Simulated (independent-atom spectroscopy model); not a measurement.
Calculated: specular X-ray reflectivity by Parratt recursion with Névot-Croce roughness and Henke factors; no beam divergence or background; θ is the grazing angle of incidence, not 2θ. Photon energy 6930.3 eV (λ = 1.7890 Å).

Q: A film of La lies on GaAs (density 5.32 g/cm³, roughness 0.44 nm). What thickness, density and surface roughness give this curve?

```tsv
θ (°)	log₁₀ R
0.1	-0.06
0.15	-0.09
0.2	-0.14
0.25	-0.20
0.3	-0.30
0.35	-0.59
0.4	-0.90
0.45	-1.21
0.5	-1.63
0.55	-2.01
0.6	-2.16
0.65	-2.22
0.7	-2.34
0.75	-2.57
0.8	-2.90
0.85	-3.20
0.9	-3.26
0.95	-3.23
1	-3.27
1.05	-3.43
1.1	-3.73
1.15	-4.14
1.2	-4.33
1.25	-4.20
1.3	-4.12
1.35	-4.18
1.4	-4.40
1.45	-4.83
1.5	-5.46
1.55	-5.38
1.6	-5.04
1.65	-4.94
1.7	-5.04
1.75	-5.32
1.8	-5.92
1.85	-8.14
1.9	-6.20
1.95	-5.79
2	-5.71
2.05	-5.83
2.1	-6.14
2.15	-6.70
2.2	-7.09
2.25	-6.66
2.3	-6.43
2.35	-6.40
2.4	-6.53
2.45	-6.77
2.5	-7.05
2.55	-7.14
2.6	-7.04
2.65	-6.98
2.7	-7.01
2.75	-7.11
2.8	-7.26
2.85	-7.40
2.9	-7.46
2.95	-7.47
3	-7.48
3.05	-7.54
```

A: The curve was made with thickness 14.8 nm, density 5.75 g/cm³ and roughness 0.93 nm. In a fit the fringe spacing fixes the thickness, the fringe contrast, and the critical angle where the film's is the higher one, the density, and the decay at high angle the roughness. Three successive clear minima on this grid, from 1.85° to 2.55°, give λ/(2Δsin θ) ≈ 15 nm without a refraction correction.
